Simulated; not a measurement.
Starting cell, hypothetical AlRu2C (space group P6_3/mmc):

```
CELL_PARAMETERS angstrom
      2.90336     0.00000     0.00000
     -1.45168     2.51438     0.00000
      0.00000     0.00000    26.73394
ATOMIC_POSITIONS crystal
  Al 0.66667 0.33333 0.12500
  Al 0.66667 0.33333 0.62500
  Al 0.33333 0.66667 0.37500
  Al 0.33333 0.66667 0.87500
  Ru 0.33333 0.66667 0.20245
  Ru 0.33333 0.66667 0.70245
  Ru 0.66667 0.33333 0.29755
  Ru 0.66667 0.33333 0.79755
  Ru 0.66667 0.33333 0.45245
  Ru 0.66667 0.33333 0.95245
  Ru 0.33333 0.66667 0.04755
  Ru 0.33333 0.66667 0.54755
  C  0.00000 0.00000 0.25000
  C  0.00000 0.00000 0.75000
  C  0.00000 0.00000 0.00000
  C  0.00000 0.00000 0.50000
```

The atoms are displaced by Q × the pattern below (from a DFPT mode at A = (0.0, 0.0, 0.5), largest move 1; Q in Å), at fixed cell. It is one choice among 4 degenerate patterns. (q is in reciprocal vectors of the primitive cell; the cell shown is doubled to hold the pattern.)

```json
[
 {"atom": "Al1", "x": "0.000", "y": "-0.021", "z": "0.000"},
 {"atom": "Al2", "x": "0.000", "y": "0.021", "z": "0.000"},
 {"atom": "Al3", "x": "0.000", "y": "-0.089", "z": "0.000"},
 {"atom": "Al4", "x": "0.000", "y": "0.089", "z": "0.000"},
 {"atom": "Ru5", "x": "0.000", "y": "-0.047", "z": "0.000"},
 {"atom": "Ru6", "x": "0.000", "y": "0.047", "z": "0.000"},
 {"atom": "Ru7", "x": "0.000", "y": "-0.043", "z": "0.000"},
 {"atom": "Ru8", "x": "0.000", "y": "0.043", "z": "0.000"},
 {"atom": "Ru9", "x": "0.000", "y": "-0.025", "z": "0.000"},
 {"atom": "Ru10", "x": "0.000", "y": "0.025", "z": "0.000"},
 {"atom": "Ru11", "x": "0.000", "y": "0.031", "z": "0.000"},
 {"atom": "Ru12", "x": "0.000", "y": "-0.031", "z": "0.000"},
 {"atom": "C13", "x": "0.000", "y": "1.000", "z": "0.000"},
 {"atom": "C14", "x": "0.000", "y": "-1.000", "z": "0.000"},
 {"atom": "C15", "x": "0.000", "y": "-0.620", "z": "0.000"},
 {"atom": "C16", "x": "0.000", "y": "0.620", "z": "0.000"}
]
```

Computed with PBE (plane waves to 420 eV, PAW, scalar-relativistic). k mesh 18×18×2 (Γ-centred), Fermi-Dirac smearing 0.05 eV. Energies are smeared free energies. With partly filled bands, energies and forces of such displacements shift with the k mesh and the smearing. AlRu2C is run without spin polarisation. AlRu2C was placed on the given prototype; in this space group it isn't among the measured cells at hand, so it is a hypothetical phase, unless it forms under other conditions. AlRu2C was relaxed with its symmetry unable to fall. The zero of ΔE is the undisplaced structure. The last digit holds for this mesh only.

```
Q (Å)   ΔE (meV/cell)
------  -------------
-0.180       withheld
-0.150          219.3
-0.120          138.6
-0.090           77.2
-0.060           34.0
-0.030            8.5
0.000             0.0
0.030             8.5
0.060            34.0
0.090            77.2
0.120           138.6
0.150           219.3
0.180        withheld
```

Question: Fit an even polynomial form (powers 2, 4) to the given rows and predict ΔE at Q = 0.180.

Answer: Least squares on the 11 given rows: ΔE = (9406)·Q² + (15160)·Q⁴, in meV/cell with Q in Å; root-mean-square residual 0.03 meV/cell. At 0.180 the fit gives 320.7 meV/cell; the calculation gives 320.5 meV/cell, so the extrapolation is off by 0.2 (+0.1 %). The quadratic term alone would give 304.8 meV/cell.

(A displaced cell: forces are minus the slopes of the energy, force constants its curvatures, and phonons follow from these.)
